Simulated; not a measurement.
Zn3P2: from a guess to a relaxed structure

Level of theory: DFT PBE, scalar-relativistic, plane waves, PAW. Cutoff 420 eV, Gaussian smearing, Γ-centred meshes. Cell and atoms relax first on a coarse mesh and then on a finer one. In between, the cell is made exact in the group found at 0.06 Å. In metals the finer mesh still leaves noise of several meV/atom or more. The steps can't lower the symmetry of their start. No spin polarisation.

The cell of Zn3P2 is invented: 4-, 6-connected net, the two elements on its two kinds of vertex (R32, No. 155). The dimensions are guesses.

```
Zn P
1.0
     2.65396    1.53226    3.18907
    -2.65396    1.53226    3.18907
     0.00000   -3.06453    3.18907
Zn P
3 2
Direct
  0.16127 0.83873 0.50000
  0.50000 0.16127 0.83873
  0.83873 0.50000 0.16127
  0.33498 0.33498 0.33498
  0.66502 0.66502 0.66502
```

The zero of energy is the elements' standard structures at the same level; no fitted shifts are applied. The references include black phosphorus.

Problem. Which structure results?

Solution. The symmetry stays R32 (No. 155). The volume per atom grows by 14.8 %, from 15.6 to 17.9 Å³. The shortest distance goes from 2.38 Å (Zn–P) to 2.40 Å (Zn–P). The ratio c/a of the conventional cell changes by a factor of 0.72. The energy falls by about 0.42 eV/atom (the start's value is from the coarse mesh). Conventional cell: a = 6.212 Å, c = 8.015 Å. Around Zn lie 2 P at 2.40 Å, 2 P at 2.62 Å and 4 Zn at 2.77–2.86 Å; P is surrounded by 3 Zn at 2.40 Å and 3 Zn at 2.62 Å.

```cif
data_structure
_symmetry_space_group_name_H-M 'R32:H'
_symmetry_Int_Tables_number 155
_cell_length_a 6.2124
_cell_length_b 6.2124
_cell_length_c 8.0153
_cell_angle_alpha 90.000
_cell_angle_beta 90.000
_cell_angle_gamma 120.000
_cell_volume 267.90
loop_
_atom_site_label
_atom_site_type_symbol
_atom_site_symmetry_multiplicity
_atom_site_Wyckoff_symbol
_atom_site_fract_x
_atom_site_fract_y
_atom_site_fract_z
_atom_site_occupancy
Zn1 Zn 9 e 0.06772 0.66667 0.16667 1
P1 P 6 c 0.33333 0.66667 0.91287 1
```

Problem. Give its energy and gap.

Solution. The formation energy is −0.09 eV/atom and the gap on the 12×12×12 mesh of the 5-atom cell is 0 eV (the bands overlap slightly).

Whether it is stable depends on the other phases of the system, which aren't compared here.

The last run used Gaussian smearing of 0.10 eV. The zero gap may come from the functional, which often closes small gaps. The reference form of P is held partly by dispersion forces, which this level lacks. A structure relaxed within its symmetry needn't be a true minimum.

Wall times with 5 atoms in the input, where recorded: PBE single point, 7 s; PBE cell relaxation (3 runs), 1.7 to 2.9 min each. They ran on one thread of Intel Xeon Platinum 8259CL (Skylake/Cascade Lake). Launch command: `dft run input.yaml --threads 1 --pin off --max-ram 2560MiB --backend cpu --events-out ev --progress --plain --runs-dir out`. The times give a sense of scale, and aren't a controlled comparison. The hosts were shared with other jobs. The program was a development build.
